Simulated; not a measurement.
Input file for the program:

Input:
```yaml
crystal:
  lattice:
    - [7.2699600057, 0.0, 0.0]
    - [-3.6349800028, 6.2959700494, 0.0]
    - [0.0, 0.0, 5.0338161894]
  atoms:
    - { symbol: Si, position: [0.3939269991, 0.3939269991, 0.75] }
    - { symbol: Si, position: [0.6060730009, 0.6060730009, 0.25] }
    - { symbol: Si, position: [0.0, 0.3939269991, 0.25] }
    - { symbol: Si, position: [0.0, 0.6060730009, 0.75] }
    - { symbol: Si, position: [0.6060730009, 0.0, 0.75] }
    - { symbol: Si, position: [0.3939269991, 0.0, 0.25] }
    - { symbol: Mo, position: [0.6666666667, 0.3333333333, 0.0] }
    - { symbol: Mo, position: [0.3333333333, 0.6666666667, 0.0] }
    - { symbol: Mo, position: [0.3333333333, 0.6666666667, 0.5] }
    - { symbol: Mo, position: [0.6666666667, 0.3333333333, 0.5] }
    - { symbol: Mo, position: [0.7592131976, 0.7592131976, 0.75] }
    - { symbol: Mo, position: [0.2407868024, 0.2407868024, 0.25] }
    - { symbol: Mo, position: [0.0, 0.7592131976, 0.25] }
    - { symbol: Mo, position: [0.0, 0.2407868024, 0.75] }
    - { symbol: Mo, position: [0.2407868024, 0.0, 0.75] }
    - { symbol: Mo, position: [0.7592131976, 0.0, 0.25] }
kpoints:
  mp_grid: { grid: [7, 7, 8] }
hamiltonian:
  xc: r2scan
  pseudopotentials: { kind: paw }
scf:
  occupations: { method: gaussian, width: 0.05 }
relax:
  f_tol: 0.01
  max_steps: 60
  cell: { stress_tol: 0.015 }
output: { eigenvalues: true }
```

Output (shortened):

```
Pseudopotential: Si, paw, valence charge 4
Pseudopotential: Mo, paw, valence charge 14
Functional definition: r2SCAN
Crystal: 16 atoms, lattice volume = 230.405 Å³
Basis set: ecut = 500 eV, 5845 PW (Γ), exchange–correlation on 216×216×160 points (64 copies of the dense FFT grid, shifted against one another)
Bands: 99, of which v1, the nominal top of the filled ones, is band 82 counted from 1 (81 counted from 0)
Symmetry: 24 space group operations
Space group: P63/mcm (ITA 193), of the structure as read, at distance tolerance 6.1e-5 Å
k-points: 40 of 392
SCF 1 converged in 8 iterations: F = -53515.167788 eV  dr2 = 1.50e-8
relax step   1: F+E_penalty+E_count = -53515.16778840 eV  Δ(F+E_penalty+E_count) = +0.000e0 eV  max|allowed force component| = 1.912e-2 eV/Å  Δτ_max = 0.0000 Å  P = -0.057 GPa  Ω = 230.405 Å³  (8 SCF iters, dr2 threshold 1.00e-7 eV, accepted)
Crystal: 16 atoms, lattice volume = 230.285 Å³
SCF 2 converged in 6 iterations: F = -53515.167967 eV  dr2 = 1.82e-8
relax step   2: F+E_penalty+E_count = -53515.16796664 eV  Δ(F+E_penalty+E_count) = -1.782e-4 eV  max|allowed force component| = 3.129e-3 eV/Å  Δτ_max = 0.0016 Å  P = +0.059 GPa  Ω = 230.285 Å³  energy of the carried Pulay correction = +4.270e-5 eV  (6 SCF …
Crystal: 16 atoms, lattice volume = 230.349 Å³
SCF 3 converged in 5 iterations: F = -53515.167957 eV  dr2 = 1.07e-8
relax step   3: F+E_penalty+E_count = -53515.16795704 eV  Δ(F+E_penalty+E_count) = +9.598e-6 eV  max|allowed force component| = 3.906e-4 eV/Å  Δτ_max = 0.0002 Å  P = -0.010 GPa  Ω = 230.349 Å³  energy of the carried Pulay correction = +2.009e-5 eV  (5 SCF …
Crystal: 16 atoms, lattice volume = 230.340 Å³
SCF 4 converged in 4 iterations: F = -53515.167961 eV  dr2 = 1.20e-9
relax step   4: F+E_penalty+E_count = -53515.16796111 eV  Δ(F+E_penalty+E_count) = -4.061e-6 eV  max|allowed force component| = 3.913e-4 eV/Å  Δτ_max = 0.0000 Å  P = -0.002 GPa  Ω = 230.340 Å³  energy of the carried Pulay correction = +2.311e-5 eV  (4 SCF …
Crystal: 16 atoms, lattice volume = 230.340 Å³
SCF 5 converged in 5 iterations: F = -53515.167943 eV  dr2 = 5.67e-12
relax step   5: F+E_penalty+E_count = -53515.16794331 eV  Δ(F+E_penalty+E_count) = +1.780e-5 eV  max|allowed force component| = 3.987e-4 eV/Å  Δτ_max = 0.0000 Å  P = -0.002 GPa  Ω = 230.340 Å³  stress off target by 3.92e-3 GPa  SCF on the basis re-selected at …
SCF converged after 5 iterations
Stability not checked: this state was not tested for a lower state beside it, because too few of the mixer's solves of this state at the end of the SCF gave a …
Free energy (F): -53515.167943 eV
Harris-Foulkes:  -53515.167943 eV  (|F-HF|=2.91e-11)
Internal energy: -53515.152916 eV  (E = F + TS)
E sigma→0 (E₀):  -53515.160430 eV
Entropy (-TS):   -0.015027 eV (-0.939 meV/atom)
Fermi energy:    18.237297 eV
--- Per-component energies (eV) ---
  E_band       = -787.217958
  E_kinetic    = 4676.020733
  E_local      = -9554.212152  (includes V_loc(G=0)·N_el)
  E_nonlocal   = 1571.115760
  E_hartree    = 3341.135526
  E_xc         = -2108.632203
  E_vxc        = -2884.407240  (∫ρ·V_xc dr)
  E_paw        = -35290.559243  (= ΣΔE_a)
  E_vpaw       = -1461.469604  (= ΣTr[D̂ρ^β])
  E_aug_tail   = 0.000030  (compensation charges beyond the density's cutoff)
  E_vtau       = 183.463464  (kinetic-family band-sum trace: ∫τ·v_τ [+ j·A + Jᵃ·Aᵃ] dr)
  E_ewald      = -16147.350732
  E_core_change = -2.670635  (= ΣΔE_core)
  E_smearing   = -0.015027  (= −TS)
  E_closure    =  0.000000  (closes the sum)
  Σ components = -53515.167943   (vs F -53515.167943, Δ=0.00e0)
--- Forces (eV/Å), atoms counted from 1 ---
  atom   1  Si     0.00019933     0.00034526     0.00000000
  atom   2  Si    -0.00019933    -0.00034526     0.00000000
  atom   3  Si    -0.00019933     0.00034526     0.00000000
  atom   4  Si     0.00019933    -0.00034526     0.00000000
  atom   5  Si    -0.00039867     0.00000000     0.00000000
  atom   6  Si     0.00039867     0.00000000     0.00000000
  atom   7  Mo     0.00000000     0.00000000     0.00000000
  atom   8  Mo     0.00000000     0.00000000     0.00000000
  atom   9  Mo     0.00000000     0.00000000     0.00000000
  atom  10  Mo     0.00000000     0.00000000     0.00000000
  atom  11  Mo    -0.00009568    -0.00016572     0.00000000
  atom  12  Mo     0.00009568     0.00016572     0.00000000
  atom  13  Mo     0.00009568    -0.00016572     0.00000000
  atom  14  Mo    -0.00009568     0.00016572     0.00000000
  atom  15  Mo     0.00019136     0.00000000     0.00000000
  atom  16  Mo    -0.00019136     0.00000000     0.00000000
  max |Σ_I F_I| component: 5.71e-18 eV/Å
--- Stress (GPa, compression-positive) ---
       -0.000697       0.000000       0.000000
        0.000000      -0.000697       0.000000
        0.000000       0.000000      -0.003916
  P = ⅓ Tr σ = -0.0018 GPa (-0.018 kbar)
--- Band table (eV; the first three rows and the last of 40) ---
  k-point 0: bands = ["-44.8704", "-44.8611", "-44.6975", "-44.6630", "-44.6630", "-44.6427", "-44.6318", "-44.6318", "-44.5600", "-44.5595", "-19.2723", "-19.2694", "-18.4080", "-18.4080", "-18.3186", "-18.3186", "-18.2597", "-18.1802", "-18.1541", …
  k-point 1: bands = ["-44.8594", "-44.8499", "-44.6950", "-44.6618", "-44.6618", "-44.6458", "-44.6330", "-44.6330", "-44.5713", "-44.5711", "-19.2024", "-19.1996", "-18.4062", "-18.4062", "-18.3131", "-18.3131", "-18.2489", "-18.1803", "-18.1561", …
  k-point 2: bands = ["-44.8279", "-44.8180", "-44.6877", "-44.6585", "-44.6585", "-44.6561", "-44.6364", "-44.6364", "-44.6048", "-44.6013", "-19.0016", "-18.9987", "-18.3988", "-18.3988", "-18.3054", "-18.3054", "-18.2205", "-18.1821", "-18.1772", …
  k-point 39: bands = ["-44.7189", "-44.7189", "-44.7169", "-44.7169", "-44.6739", "-44.6739", "-44.6434", "-44.6434", "-44.6419", "-44.6419", "-18.3474", "-18.3474", "-18.3418", "-18.3418", "-18.2775", "-18.2775", "-18.2603", "-18.2603", "-18.2587", …
--- Relaxed structure (4 steps of the walk, 4 accepted, 1 SCFs on fresh bases) ---
  F+E_penalty+E_count = -53515.16794331 eV   max|allowed force component| = 3.987e-4 eV/Å   (the final SCF, on the basis selected at the relaxed cell)
  cell:  # Å, volume = 230.3403 Å³
    - [7.26820402696082, -2.8860656148445007e-11, 0.0]
    - [-3.6341020134554167, 6.294449327250858, 0.0]
    - [0.0, 0.0, 5.03483296889638]
  atoms:
    - { symbol: Si, position: [0.39416614591455434, 0.3941661459145543, 0.75] }
    - { symbol: Si, position: [0.6058338540854459, 0.605833854085446, 0.25] }
    - { symbol: Si, position: [5.55112779400559e-17, 0.3941661459145543, 0.25] }
    - { symbol: Si, position: [0.0, 0.6058338540854459, 0.75] }
    - { symbol: Si, position: [0.6058338540854458, 0.0, 0.75] }
    - { symbol: Si, position: [0.39416614591455423, 0.0, 0.25] }
    - { symbol: Mo, position: [0.6666666666666669, 0.3333333333333333, 0.0] }
    - { symbol: Mo, position: [0.33333333333333337, 0.6666666666666669, 0.0] }
    - { symbol: Mo, position: [0.33333333333333337, 0.6666666666666669, 0.5] }
    - { symbol: Mo, position: [0.6666666666666669, 0.3333333333333333, 0.5] }
    - { symbol: Mo, position: [0.7593717477387387, 0.7593717477387387, 0.75] }
    - { symbol: Mo, position: [0.24062825226126128, 0.24062825226126125, 0.25] }
    - { symbol: Mo, position: [-1.1102217575371758e-16, 0.7593717477387386, 0.25] }
    - { symbol: Mo, position: [2.7755955742023147e-17, 0.24062825226126128, 0.75] }
    - { symbol: Mo, position: [0.24062825226126125, 0.0, 0.75] }
    - { symbol: Mo, position: [0.7593717477387387, 0.0, 0.25] }
```

Cost: roughly 8 core-minutes on shared cores.

Space group P6_3/mcm. The workflow started from a Materials Project entry (that database holds measured and hypothetical structures alike); the Crystallography Open Database copy checked does not list it. COD files the formula under space group No. 140. Its standing as an ambient phase is unchecked. The r²SCAN relaxation kept the symmetry of its start; whether a distortion lowers the energy is not shown. No spin polarisation was allowed. Scalar-relativistic: spin–orbit coupling is off unless named, which matters more the heavier the elements.

Potentials: the later of the program's two PAW sets.

The program is a plane-wave DFT code.
